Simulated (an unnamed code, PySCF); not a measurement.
**Question.** A design asks for orbital gap 5.1 to 7.9 eV (PBE/def2-TZVP, PySCF); atomisation energy 550 to 800 kcal/mol (CCSD(T)/CBS(cc-pVQZ,cc-pV5Z) + [CCSDT(Q) - CCSD(T)]/cc-pVDZ + core + X2C, the unnamed code). Which of the computed substances qualify?

**Answer.** One answer among several that fit: 

| substance | orbital gap | atomisation energy | conditions |
|---|---|---|---|
| B2F4 (SMILES FB(F)B(F)F) | 6.43 eV | 698.6 kcal/mol | gas phase, geometry PBE0-D3(BJ)/def2-SVP; electronic, to ground-state atoms. No spin-orbit coupling |

Stability and synthesis are not judged here.
